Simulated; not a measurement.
NaBi:
```cif
data_BiNa
_chemical_formula_sum 'Na1 Bi1'
_space_group_name_H-M_alt 'P 1'
_space_group_IT_number 1
_cell_length_a 3.32599
_cell_length_b 3.32599
_cell_length_c 4.79654
_cell_angle_alpha 90.000
_cell_angle_beta 90.000
_cell_angle_gamma 90.000
loop_
_space_group_symop_operation_xyz
  'x, y, z'
loop_
_atom_site_label
_atom_site_type_symbol
_atom_site_fract_x
_atom_site_fract_y
_atom_site_fract_z
_atom_site_occupancy
Na1 Na 0.50000 0.50000 0.50000 1
Bi1 Bi 0.00000 0.00000 0.00000 1
```

Relaxed with LDA.

Question: Decompose the optical modes at the zone centre into irreducible representations, and say which are infrared and Raman allowed.

Answer: Point group 4/mmm: Γ_opt = A2u + Eu. Infrared: A2u, Eu. Raman: none.

Question: Assign frequencies (DFPT, LDA (plane waves, PAW)).

Answer: Eu 103, A2u 166 cm⁻¹.

Space group P4/mmm (L1₀ or tetragonal B2). The workflow started from a Materials Project entry (that database holds measured and hypothetical structures alike); the Crystallography Open Database copy checked does not list it. With Na and Bi taken as one species the cell has the higher symmetry Fm-3m, so it may be an ordered model of a mixed-site phase. Whether it is the stable phase at ambient conditions was not checked. Symmetry was held in the LDA relaxation; of distortions, only those at the zone centre were tested. As this level gives no gap, phonon frequencies hold no LO–TO term and depend on the k-mesh and smearing (Fermi–Dirac, 0.1 eV here). Scalar-relativistic: spin–orbit coupling is off unless named, which matters more the heavier the elements.

Potentials: the later of the program's two PAW sets.
